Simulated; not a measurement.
BaCuSF in space group P4/nmm (No. 129; Ba on 2c, Cu on 2b, S on 2c, F on 2a) at seven volumes, the unnamed program at the r²SCAN level (PAW), shape and atoms relaxed at each. One row is withheld.

| V (Å³/atom) | P (GPa) | gap on the k-mesh (eV) |
|---|---|---|
| 17.281 | 7.86 | 1.82 |
| 17.851 | 4.77 | 1.84 |
| 18.421 | ? | ? |
| 18.990 | 0.00 | 1.85 |
| 19.560 | -1.85 | 1.85 |
| 20.130 | -3.39 | 1.85 |
| 20.700 | -4.69 | 1.83 |

Q: Fit the shown pressures and predict the withheld one.

A: P = (3/2)B₀(x^(7/2) − x^(5/2))[1 + (3/4)(B′ − 4)(x − 1)] with x = (V₀/V)^(2/3). Least squares on the six rows gives V₀ = 18.988 Å³/atom, B₀ = 66.7 GPa, B′ = 4.74. At V = 18.421, x = 1.0204 and P = 2.17 GPa. The run itself gave 2.18 GPa.

Q: Do the same for the gap.

A: A parabola in y = ln(V/V₀) gives E_g = 1.85 + (0.0)y + (-3)y² eV; at y = -0.0303 that is 1.85 eV. The run gave 1.85 eV.

The workflow started from a Materials Project entry (that database holds measured and hypothetical structures alike); the Crystallography Open Database copy checked does not list it. Its standing as an ambient phase is unchecked. The r²SCAN relaxation kept the symmetry of its start; phonons on a q-mesh show no instability. The run is not spin-polarised. No Hubbard U is applied. Spin–orbit coupling is left out wherever it is not named.

Potentials: the earlier of the program's two PAW sets. The files were generated under PBE; for other functionals the program regenerates the frozen cores, and for LDA and PBEsol the local potential too.
